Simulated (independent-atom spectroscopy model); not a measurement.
Angle-resolved photoemission from 0.61 nm Sn on SiO₂

Simulated: angle-resolved photoelectron peak ratio of a uniform film on a substrate, with effective attenuation lengths from TPP-2M inelastic mean free paths (nominal band gaps) corrected for elastic scattering by the single-scattering albedo, Dirac-Hartree-Slater cross sections, magic-angle geometry in the dipole approximation. Angles are from the surface normal. Film Sn (7.13 g/cm³) on SiO₂ (2.2 g/cm³), photon energy 1486.7 eV, peaks Sn 3d5/2 (film) and O 1s (substrate).

Attenuation lengths: 1.78 nm for the film peak in the film, 1.71 nm for the substrate peak in the film and 2.59 nm in the substrate.

The ratio is R = R∞·[1 − exp(−d/(L_f cos θ))]/exp(−d/(L_s cos θ)), with L_f and L_s the first two lengths and R∞ = 2.810 the ratio of the bulk signals, which holds the third.

| emission angle (°) | film/substrate ratio |
| --- | --- |
| 0 | 1.16 |
| 10 | 1.18 |
| 20 | 1.25 |
| 30 | 1.38 |
| 40 | 1.61 |
| 45 | 1.79 |
| 50 | 2.02 |
| 55 | 2.35 |
